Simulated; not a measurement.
Each is relaxed and computed with r²SCAN in a plane-wave PAW code. Which is the only metal?
A) Ti3IrC2, P6_3/mmc (Ti on 4f, Ti on 2a, Ir on 2b, C on 4f)
B) TiO2, C2/m (Pearson symbol mS24)
C) B4C, Cm (Pearson symbol mS30)
D) CaO, P6_3/mmc (Ca on 2d, O on 2c)

A, Ti3IrC2, P6_3/mmc (Ti on 4f, Ti on 2a, Ir on 2b, C on 4f). Ti3IrC2: metal; TiO2: gap 3.20 eV (indirect); CaO: gap 3.63 eV (direct); B4C: gap 3.22 eV (indirect). Typed or built starts, not in the databases checked: Ti3IrC2, P6_3/mmc (Ti on 4f, Ti on 2a, Ir on 2b, C on 4f). Not the usual ambient phase: TiO2, C2/m (Pearson symbol mS24); CaO, P6_3/mmc (Ca on 2d, O on 2c). Standing as an ambient phase not checked: B4C, Cm (Pearson symbol mS30). All cells were relaxed under the symmetry of their starts (and spin orders); stability against distortions was not tested throughout. Rows with no word on spin ran without spin polarisation. Scalar-relativistic: spin–orbit coupling is off unless named, which matters more the heavier the elements.

Potentials: the earlier of the program's two PAW sets. The files were generated under PBE; for other functionals the program regenerates the frozen cores, and for LDA and PBEsol the local potential too.
